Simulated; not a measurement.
Given:

Nb:
```
Nb
1.0
    2.34688     1.35497     0.91814
   -2.34688     1.35497     0.91814
    0.00000    -2.70994     0.91814
Nb
1
Direct
  0.00000   0.00000   0.00000
```

This is the PBEsol-relaxed structure. Cartesian axes are those of the cell as given.

Task: All from the unnamed program at the PBEsol level (PAW), unless another level is named. Predict the Debye temperature from the elastic constants.

Result: 248 K.

Task: And the elastic constants (relaxed ions, GPa)?

Result: C11 = 224, C12 = 145, C13 = 169, C14 = -20.8, C33 = 221, C44 = 40.1.

Space group R-3m (nearly bcc (W type)). The cell lies within 0.15 Å of space group Im-3m (bcc (W type)), so the lower symmetry may be a remainder of the relaxation. Symmetry was held in the PBEsol relaxation. The run is not spin-polarised. As this level gives no gap, shear constants depend on the k-mesh and smearing (Fermi–Dirac, 0.1 eV here). On the denser mesh and wider smearing of the elastic run this cell carries a stress of 1.1 GPa.

Potentials: the earlier of the program's two PAW sets. The files were generated under PBE; for other functionals the program regenerates the frozen cores, and for LDA and PBEsol the local potential too.
